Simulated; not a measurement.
A run. Input:

Input:
```yaml
crystal:
  lattice:
    - [-1.6466976456, 1.6466976456, 2.5293777388]
    - [1.6466976456, -1.6466976456, 2.5293777388]
    - [1.6466976456, 1.6466976456, -2.5293777388]
  atoms:
    - { symbol: In, position: [0.0, 0.0, 0.0] }
kpoints:
  mp_grid: { grid: [17, 17, 17] }
basis: { xc_grid: 2 }
hamiltonian:
  xc: pbe
  pseudopotentials: { kind: paw }
scf:
  occupations: { method: gaussian, width: 0.1 }
relax:
  f_tol: 0.01
  max_steps: 60
  cell: { stress_tol: 0.008 }
output: { eigenvalues: true }
```

Output (shortened):

```
Pseudopotential: In, paw, valence charge 13
Functional definition: PBE
Crystal: 1 atoms, lattice volume = 27.435 Å³
Basis set: ecut = 420 eV, 549 PW (Γ), exchange–correlation on 48×48×48 points (8 copies of the dense FFT grid, shifted against one another)
Bands: 11, of which v1, the nominal top of the filled ones, is band 7 counted from 1 (6 counted from 0)
Symmetry: 16 space group operations
Space group: I4/mmm (ITA 139), of the structure as read, at distance tolerance 3.0e-5 Å
k-points: 405 of 4913
SCF iter   1: F=—  HF=-5597.846428 eV  |F-HF|=—  |Δ(HF+E_count)|=         —  Δρ=1.08e-3  dr2=1.91e-4  ethr=1.77e-3  ⟨swp⟩=5.0  Hψ=26166  notcnv=0
preconditioner: auto → none
SCF iter   2: F=—  HF=-5597.846004 eV  |F-HF|=—  |Δ(HF+E_count)|=   4.24e-4  Δρ=5.61e-4  dr2=8.21e-5  ethr=1.47e-6  ⟨swp⟩=2.0  Hψ=9894  notcnv=0
SCF iter   3: F=—  HF=-5597.846041 eV  |F-HF|=—  |Δ(HF+E_count)|=   3.62e-5  Δρ=5.35e-4  dr2=5.17e-5  ethr=6.32e-7  ⟨swp⟩=2.0  Hψ=6897  notcnv=0
SCF iter   4: F=—  HF=-5597.846015 eV  |F-HF|=—  |Δ(HF+E_count)|=   2.54e-5  Δρ=1.60e-4  dr2=4.26e-6  ethr=3.98e-7  ⟨swp⟩=2.4  Hψ=6907  notcnv=0
SCF iter   5: F=—  HF=-5597.846013 eV  |F-HF|=—  |Δ(HF+E_count)|=   1.80e-6  Δρ=9.57e-5  dr2=1.56e-6  ethr=3.28e-8  ⟨swp⟩=2.0  Hψ=6894  notcnv=0
SCF iter   6: F=—  HF=-5597.846013 eV  |F-HF|=—  |Δ(HF+E_count)|=   6.91e-7  Δρ=4.43e-5  dr2=3.19e-7  ethr=1.20e-8  ⟨swp⟩=2.0  Hψ=6561  notcnv=0
SCF iter   7: F=-5597.846012 eV  HF=-5597.846012 eV  |F-HF|=1.89e-8  |Δ(HF+E_count)|=   1.84e-7  Δρ=9.70e-6  dr2=1.49e-8  ethr=7.69e-10  ⟨swp⟩=5.2  Hψ=15445  notcnv=0
SCF 1 converged in 7 iterations: F = -5597.846012 eV  dr2 = 1.49e-8
relax step   1: F+E_penalty+E_count = -5597.84601244 eV  Δ(F+E_penalty+E_count) = +0.000e0 eV  max|allowed force component| = 0.000e0 eV/Å  Δτ_max = 0.0000 Å  P = +0.051 GPa  Ω = 27.435 Å³  (7 SCF iters, dr2 threshold 1.00e-7 eV, accepted)
Crystal: 1 atoms, lattice volume = 27.462 Å³
iter 1 solved again at ethr=8.94e-8 eV; its pass at ethr=3.10e-3 eV (dr2=1.16e-5 eV) is discarded
SCF iter   1: F=—  HF=-5597.846302 eV  |F-HF|=—  |Δ(HF+E_count)|=         —  Δρ=9.23e-5  dr2=2.37e-6  ethr=8.94e-8  ⟨swp⟩=3.1  Hψ=38464  notcnv=0
preconditioner: auto → none
SCF iter   2: F=—  HF=-5597.846302 eV  |F-HF|=—  |Δ(HF+E_count)|=   2.84e-7  Δρ=4.57e-5  dr2=5.36e-7  ethr=1.82e-8  ⟨swp⟩=1.0  Hψ=4455  notcnv=0
SCF iter   3: F=-5597.846302 eV  HF=-5597.846302 eV  |F-HF|=2.97e-9  |Δ(HF+E_count)|=   1.24e-7  Δρ=4.79e-6  dr2=4.73e-9  ethr=7.69e-10  ⟨swp⟩=4.0  Hψ=22317  notcnv=0
SCF 2 converged in 3 iterations: F = -5597.846302 eV  dr2 = 4.73e-9
relax step   2: F+E_penalty+E_count = -5597.84630244 eV  Δ(F+E_penalty+E_count) = -2.900e-4 eV  max|allowed force component| = 0.000e0 eV/Å  Δτ_max = 0.0000 Å  P = +0.004 GPa  Ω = 27.462 Å³  energy of the carried Pulay correction = -6.402e-6 eV  (3 SCF iters, …
Crystal: 1 atoms, lattice volume = 27.330 Å³
Basis set: ecut = 420 eV, 557 PW (Γ), exchange–correlation on 48×48×48 points (8 copies of the dense FFT grid, shifted against one another)
iter 1 solved again at ethr=7.86e-7 eV; its pass at ethr=3.10e-3 eV (dr2=1.02e-4 eV) is discarded
SCF iter   1: F=—  HF=-5597.846546 eV  |F-HF|=—  |Δ(HF+E_count)|=         —  Δρ=6.00e-4  dr2=1.06e-4  ethr=7.86e-7  ⟨swp⟩=2.0  Hψ=40884  notcnv=0
preconditioner: auto → none
SCF iter   2: F=—  HF=-5597.846544 eV  |F-HF|=—  |Δ(HF+E_count)|=   2.46e-6  Δρ=2.97e-4  dr2=2.18e-5  ethr=7.86e-7  ⟨swp⟩=1.0  Hψ=4455  notcnv=0
SCF iter   3: F=—  HF=-5597.846547 eV  |F-HF|=—  |Δ(HF+E_count)|=   3.45e-6  Δρ=7.10e-5  dr2=1.12e-6  ethr=1.68e-7  ⟨swp⟩=2.0  Hψ=6989  notcnv=0
SCF iter   4: F=-5597.846547 eV  HF=-5597.846547 eV  |F-HF|=9.95e-9  |Δ(HF+E_count)|=   4.28e-7  Δρ=1.15e-5  dr2=1.91e-8  ethr=7.69e-10  ⟨swp⟩=4.8  Hψ=23519  notcnv=0
SCF 3 converged in 4 iterations: F = -5597.846547 eV  dr2 = 1.91e-8
relax step   3: F+E_penalty+E_count = -5597.84654661 eV  Δ(F+E_penalty+E_count) = -2.442e-4 eV  max|allowed force component| = 0.000e0 eV/Å  Δτ_max = 0.0000 Å  P = +0.187 GPa  Ω = 27.330 Å³  energy of the carried Pulay correction = +3.007e-5 eV  (4 SCF iters, …
Crystal: 1 atoms, lattice volume = 27.494 Å³
iter 1 solved again at ethr=2.09e-7 eV; its pass at ethr=3.10e-3 eV (dr2=2.71e-5 eV) is discarded
SCF iter   1: F=—  HF=-5597.846790 eV  |F-HF|=—  |Δ(HF+E_count)|=         —  Δρ=2.84e-4  dr2=2.47e-5  ethr=2.09e-7  ⟨swp⟩=2.2  Hψ=40077  notcnv=0
preconditioner: auto → none
SCF iter   2: F=—  HF=-5597.846788 eV  |F-HF|=—  |Δ(HF+E_count)|=   2.11e-6  Δρ=1.43e-4  dr2=4.63e-6  ethr=1.90e-7  ⟨swp⟩=2.0  Hψ=6649  notcnv=0
SCF iter   3: F=—  HF=-5597.846789 eV  |F-HF|=—  |Δ(HF+E_count)|=   5.82e-7  Δρ=2.98e-5  dr2=2.23e-7  ethr=3.56e-8  ⟨swp⟩=2.0  Hψ=6794  notcnv=0
SCF iter   4: F=-5597.846789 eV  HF=-5597.846789 eV  |F-HF|=2.09e-9  |Δ(HF+E_count)|=   3.12e-8  Δρ=5.34e-6  dr2=4.08e-9  ethr=7.69e-10  ⟨swp⟩=5.0  Hψ=21446  notcnv=0
SCF 4 converged in 4 iterations: F = -5597.846789 eV  dr2 = 4.08e-9
relax step   4: F+E_penalty+E_count = -5597.84678858 eV  Δ(F+E_penalty+E_count) = -2.420e-4 eV  max|allowed force component| = 0.000e0 eV/Å  Δτ_max = 0.0000 Å  P = -0.047 GPa  Ω = 27.494 Å³  energy of the carried Pulay correction = -1.314e-5 eV  (4 SCF iters, …
Crystal: 1 atoms, lattice volume = 27.461 Å³
iter 1 solved again at ethr=1.14e-8 eV; its pass at ethr=3.10e-3 eV (dr2=1.49e-6 eV) is discarded
SCF iter   1: F=—  HF=-5597.846811 eV  |F-HF|=—  |Δ(HF+E_count)|=         —  Δρ=4.43e-5  dr2=6.40e-7  ethr=1.14e-8  ⟨swp⟩=3.0  Hψ=38550  notcnv=0
preconditioner: auto → none
SCF iter   2: F=—  HF=-5597.846811 eV  |F-HF|=—  |Δ(HF+E_count)|=   8.91e-9  Δρ=2.24e-5  dr2=1.09e-7  ethr=4.92e-9  ⟨swp⟩=2.0  Hψ=6999  notcnv=0
SCF iter   3: F=-5597.846811 eV  HF=-5597.846811 eV  |F-HF|=1.94e-9  |Δ(HF+E_count)|=   4.38e-9  Δρ=4.49e-6  dr2=5.54e-9  ethr=8.78e-11  ⟨swp⟩=4.1  Hψ=19870  notcnv=0
SCF 5 converged in 3 iterations: F = -5597.846811 eV  dr2 = 5.54e-9
relax step   5: F+E_penalty+E_count = -5597.84681085 eV  Δ(F+E_penalty+E_count) = -2.226e-5 eV  max|allowed force component| = 0.000e0 eV/Å  Δτ_max = 0.0000 Å  P = -0.003 GPa  Ω = 27.461 Å³  energy of the carried Pulay correction = -4.586e-6 eV  (3 SCF iters, …
Crystal: 1 atoms, lattice volume = 27.461 Å³
iter 1 solved again at ethr=6.08e-8 eV; its pass at ethr=3.10e-3 eV (dr2=7.90e-6 eV) is discarded
SCF iter   1: F=—  HF=-5597.846811 eV  |F-HF|=—  |Δ(HF+E_count)|=         —  Δρ=2.74e-5  dr2=3.67e-8  ethr=6.08e-8  ⟨swp⟩=3.4  Hψ=39215  notcnv=0
preconditioner: auto → none
SCF iter   2: F=—  HF=-5597.846811 eV  |F-HF|=—  |Δ(HF+E_count)|=   9.55e-8  Δρ=1.35e-5  dr2=7.71e-9  ethr=2.82e-10  ⟨swp⟩=2.4  Hψ=7036  notcnv=0
SCF iter   3: F=—  HF=-5597.846811 eV  |F-HF|=—  |Δ(HF+E_count)|=   3.50e-8  Δρ=1.95e-6  dr2=4.26e-10  ethr=5.93e-11  ⟨swp⟩=2.3  Hψ=6662  notcnv=0
SCF iter   4: F=—  HF=-5597.846811 eV  |F-HF|=—  |Δ(HF+E_count)|=  4.35e-10  Δρ=2.75e-7  dr2=4.01e-12  ethr=3.28e-12  ⟨swp⟩=2.0  Hψ=7079  notcnv=0
SCF iter   5: F=-5597.846811 eV  HF=-5597.846811 eV  |F-HF|=9.09e-13  |Δ(HF+E_count)|=  3.00e-11  Δρ=2.63e-8  dr2=6.94e-14  ethr=1.00e-12  ⟨swp⟩=5.3  Hψ=16326  notcnv=0
SCF 6 converged in 5 iterations: F = -5597.846811 eV  dr2 = 6.94e-14
relax step   6: F+E_penalty+E_count = -5597.84681134 eV  Δ(F+E_penalty+E_count) = -4.945e-7 eV  max|allowed force component| = 0.000e0 eV/Å  Δτ_max = 0.0000 Å  P = -0.004 GPa  Ω = 27.461 Å³  stress off target by 6.40e-3 GPa  SCF on the basis re-selected at …
basis re-selected at this cell: Δ(F+E_penalty+E_count) = -4.945e-7 eV, ΔP = -0.001 GPa vs the last step
SCF converged after 5 iterations
Stability not checked: this state was not tested for a lower state beside it, because too few of the mixer's solves of this state at the end of the SCF gave a …
Free energy (F): -5597.846811 eV
Harris-Foulkes:  -5597.846811 eV  (|F-HF|=9.09e-13)
Internal energy: -5597.844718 eV  (E = F + TS)
E sigma→0 (E₀):  -5597.845765 eV
Entropy (-TS):   -0.002093 eV (-2.093 meV/atom)
Fermi energy:    9.608442 eV
--- Per-component energies (eV) ---
  E_band       = -31.462600
  E_kinetic    = 240.866192
  E_local      = -1104.960631  (includes V_loc(G=0)·N_el)
  E_nonlocal   = 366.034039
  E_hartree    = 432.551661
  E_xc         = -215.804822
  E_vxc        = -99.704736  (∫ρ·V_xc dr)
  E_paw        = -4152.039673  (= ΣΔE_a)
  E_vpaw       = -298.800807  (= ΣTr[D̂ρ^β])
  E_aug_tail   = 0.000026  (compensation charges beyond the density's cutoff)
  E_ewald      = -1164.491510
  E_smearing   = -0.002093  (= −TS)
  E_closure    = 0.000000  (closes the sum)
  Σ components = -5597.846811   (vs F -5597.846811, Δ=0.00e0)
  [band-id]    e_kinetic+e_local+e_nonlocal+2·e_hartree+e_vxc+e_vpaw+e_augmentation_tail = -31.462596   (vs E_band -31.462600, Δ=4.52e-6)
--- Forces (eV/Å), atoms counted from 1 ---
  atom   1  In     0.00000000     0.00000000     0.00000000
  max |Σ_I F_I| component: 0.0 eV/Å
--- Stress (GPa, compression-positive) ---
       -0.006398       0.000000       0.000000
        0.000000      -0.006398       0.000000
        0.000000       0.000000       0.000226
  P = ⅓ Tr σ = -0.0042 GPa (-0.042 kbar)
--- Band table (eV; the first three rows and the last of 405) ---
  k-point 0: bands = ["-5.0975", "-4.9542", "-4.9542", "-4.9267", "-4.7889", "0.3745", "19.7073", "19.7073", "19.8695", "21.1233", "23.1218"]
  k-point 1: bands = ["-5.0827", "-4.9615", "-4.9475", "-4.9219", "-4.7954", "0.4787", "19.0289", "19.2470", "19.2975", "20.5685", "23.6158"]
  k-point 2: bands = ["-5.0396", "-4.9824", "-4.9282", "-4.9104", "-4.8131", "0.7928", "17.7736", "18.0711", "18.3947", "19.6549", "23.8682"]
  k-point 404: bands = ["-5.2230", "-5.0992", "-4.7180", "-4.7050", "-4.6985", "6.2746", "6.9781", "13.8491", "14.5896", "17.9080", "18.6384"]
--- Relaxed structure (5 steps of the walk, 5 accepted, 1 SCFs on fresh bases) ---
  F+E_penalty+E_count = -5597.84681134 eV   max|allowed force component| = 0.000e0 eV/Å   (the final SCF, on the basis selected at the relaxed cell)
  cell:  # Å, volume = 27.4613 Å³
    - [-1.63300372906811, 1.63300372906811, 2.574461036928217]
    - [1.63300372906811, -1.63300372906811, 2.574461036928217]
    - [1.63300372906811, 1.63300372906811, -2.574461036928217]
  atoms:
    - { symbol: In, position: [0.0, 0.0, 0.0] }
```

Cost: roughly 40 core-seconds on shared cores.

Symmetry was held in the PBE relaxation. Scalar-relativistic: spin–orbit coupling is off unless named, which matters more the heavier the elements.

Potentials: the later of the program's two PAW sets.

The program is a plane-wave DFT code.
